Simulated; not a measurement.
According to plane-wave PAW LDA, SnSb in the rock salt structure (Fm-3m) relaxes to a = 6.038 Å. Sn has 6 nearest neighbours from 3.02 Å (octahedral); Sb has 6 nearest neighbours from 3.02 Å (octahedral). Its formation energy from the elements is -0.024 eV/atom, with no fitted shifts.

Electronic character: metallic (no gap).

An equation-of-state fit gives a bulk modulus of 63.2 GPa. The relaxed-ion elastic constants in GPa are C11 = 148, C12 = 20.3, C44 = 15.9. The elastic constants imply a Debye temperature near 220 K. The highest mode at Γ lies at 10.5 meV.

The workflow started from a Materials Project entry (that database holds measured and hypothetical structures alike); the Crystallography Open Database files this formula in space group No. 225, but the cells were not matched. Its standing as an ambient phase is unchecked. The LDA relaxation kept the symmetry of its start; of distortions, only those at the zone centre were tested. As this level gives no gap, shear constants depend on the k-mesh and smearing (Fermi–Dirac, 0.1 eV here). The references are the lowest solids computed at this level, not always the standard phases. Scalar-relativistic: spin–orbit coupling is off unless named, which matters more the heavier the elements.

Potentials: the later of the program's two PAW sets.
